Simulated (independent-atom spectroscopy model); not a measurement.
Calculated thin-foil intensities (RBEB ionisation, xraylib yields and rates) for an ideal detector. Only a fixed set of main lines is modelled (Kα, Kβ; from Sc Lℓ, Lη, Lα, Lβ1-4,6,15, Lγ1-3; from Gd Mα and Mβ, which are rough), and Siegbahn partners within 80 eV are merged at their weighted mean. Lines under 0.5 % are left out. Conditions: 60 keV beam, spectrum up to 20 keV.

Question: Every element of the compound shows at least one peak. Which elements are present, and in what ratio?

```tsv
energy (keV)	relative intensity
0.446	3.8
0.454	1.3
0.511	15.2
0.518	5.3
0.525	100.0
0.556	3.3
0.568	0.97
0.590	1.3
0.637	25.0
0.648	7.7
0.720	1.5
2.422	56.4
2.525	28.6
4.950	32.6
5.427	4.3
5.895	31.1
6.490	4.2
9.419	1.2
10.731	2.4
10.839	20.9
12.691	0.96
12.976	4.5
13.024	7.5
13.211	1.0
15.248	1.6
```

In this model the signal per atom, relative to the largest, is 0.578 for the peak at 4.950, 0.355 for the peak at 0.525, 0.551 for the peak at 5.895, 1.00 for the peak at 2.422.

Answer: MnVBiO₅. Assignments: 0.446 V Lℓ, 0.454 V Lη, 0.511 V Lα1,2, 0.518 V Lβ1, 0.525 O Kα1,2, 0.556 Mn Lℓ, 0.568 Mn Lη, 0.590 V Lβ3,4, 0.637 Mn Lα1,2, 0.648 Mn Lβ1, 0.720 Mn Lβ3,4, 2.422 Bi Mα1,2, 2.525 Bi Mβ, 4.950 V Kα1,2, 5.427 V Kβ1,3, 5.895 Mn Kα1,2, 6.490 Mn Kβ1,3, 9.419 Bi Lℓ, 10.731 Bi Lα2, 10.839 Bi Lα1, 12.691 Bi Lβ4, 12.976 Bi Lβ2,15, 13.024 Bi Lβ1, 13.211 Bi Lβ3, 15.248 Bi Lγ1. Intensity over signal per atom gives V 32.6/0.578 ≈ 56, O 100.0/0.355 ≈ 280, Mn 31.1/0.551 ≈ 56, Bi 56.4/1.00 ≈ 56, in the ratio 1 : 5 : 1 : 1.
